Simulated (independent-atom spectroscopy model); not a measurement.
Photoelectron survey of YbH₃

Material: YbH₃, density 8.27 g/cm³ (from a DFT-relaxed cell). Simulated survey. Each area is atoms × Dirac-Hartree-Slater cross section × dipole angular factor (unpolarised light) × TPP-2M mean free path, with flat transmission and tabulated elemental binding energies, so there are no chemical shifts. The TPP-2M gap parameter is set to 0, which shortens the paths if the solid is an insulator. At this photon energy non-dipole terms are ignored and TPP-2M is extrapolated. Listed are full shells bound by more than 14 eV, with kinetic energy above 150 eV and area above 1 % of the strongest (a doublet is listed only if both partners pass the cuts on binding and kinetic energy, and then whole if its stronger partner passes 1 %); Auger lines and the 2s levels of N, O and F are left out, and shallow levels are bands in real solids.

Conditions: photon energy 5414.7 eV, 54.7° between source and analyser.

Peaks as binding energy (eV) (assignment, relative intensity): 24.1 (Yb 5p3/2, 3.7), 30.3 (Yb 5p1/2, 2.2), 52.0 (Yb 5s, 2.4), 182.4 (Yb 4d5/2, 22.1), 191.2 (Yb 4d3/2, 16.3), 339.7 (Yb 4p3/2, 28.9), 388.7 (Yb 4p1/2, 15.9), 480.5 (Yb 4s, 13.7), 1528.0 (Yb 3d5/2, 100.0), 1576.0 (Yb 3d3/2, 72.6), 1950.0 (Yb 3p3/2, 96.8), 2173.0 (Yb 3p1/2, 48.8), 2398.0 (Yb 3s, 34.5).

No peak is listed for H: its lines are not excited, lie outside the range or fall under the cut.
